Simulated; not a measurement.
SnGe:
```xyz
2
Lattice="3.8250 0.0000 0.0000 -1.9125 3.3125 0.0000 0.0000 0.0000 3.7109" Properties=species:S:1:pos:R:3 pbc="T T T"
Sn     0.0000     0.0000     0.0000
Ge     1.9125     1.1042     1.8554
```

Relaxed with PBEsol. Special points in fractions of this cell's reciprocal vectors: Γ (0.000, 0.000, 0.000); M (0.500, 0.000, 0.000); K (0.333, 0.333, 0.000); A (0.000, 0.000, 0.500); L (0.500, 0.000, 0.500); H (0.333, 0.333, 0.500).

### Question
List the band energies nearest the Fermi level at these points for plane-wave PAW PBEsol.

### Answer
In eV from the Fermi level; about four levels below and three above (degenerate sets whole), none deeper than 8.9 eV; points with the same levels are listed once.

```tsv
k	below	above
Γ	-1.61 -1.31	0.58 0.58 4.09 4.09
M	-7.57 -1.59	0.12 1.13 3.72
K	-8.72 -7.83 -4.42	1.92 3.12 3.53
A	-8.89	2.39 2.39 3.68
L	-7.51 -6.31 -4.18 -4.14	1.12 1.81 3.60
H	-4.08 -4.06 -1.46 -1.37	8.24 9.15 10.07
```

Space group P-6m2. The cell is a constructed one: a structure type filled with these elements; neither database checked (COD, Materials Project) lists it. Whether it is the stable phase at ambient conditions was not checked. The PBEsol relaxation kept the symmetry of its start; of distortions, only those at the zone centre were tested. Spin–orbit coupling is left out wherever it is not named.

Potentials: the earlier of the program's two PAW sets. The files were generated under PBE; for other functionals the program regenerates the frozen cores, and for LDA and PBEsol the local potential too.
